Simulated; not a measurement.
CoSi₂: a form to analyse

This cell was written in a non-standard basis with a shifted origin.

```
CELL_PARAMETERS angstrom
     -1.98767     3.44274     0.00000
     -3.97534     0.00000     0.00000
     -1.98767     3.44274     4.70606
ATOMIC_POSITIONS crystal
  Co 0.01576 0.08231 0.32044
  Si 0.84909 0.41564 0.82044
  Si 0.18242 0.74898 0.82044
```

Problem. Determine the space group and list the independent atoms.

Solution. Hexagonal, point group 6/mmm, Pearson symbol hP3; the primitive cell holds 3 atoms. Sites, in one of the equivalent choices of origin:

Space group P6/mmm (No. 191); a = 3.9753 Å, b = 3.9753 Å, c = 4.7061 Å, α = 90.00°, β = 90.00°, γ = 120.00°

```json
[
 {"atom": "Co", "site": "1a", "symmetry": "6/mmm", "x": "0.0000", "y": "0.0000", "z": "0.0000"},
 {"atom": "Si", "site": "2d", "symmetry": "-6m2", "x": "0.3333", "y": "0.6667", "z": "0.5000"}
]
```

Cell and atoms are relaxed ones (PBE+D3(BJ), magnetic, in a state not proven the lowest). The cell is a decorated prototype, which may or may not be a known phase. Worked out with spglib and pymatgen to 0.01 Å.
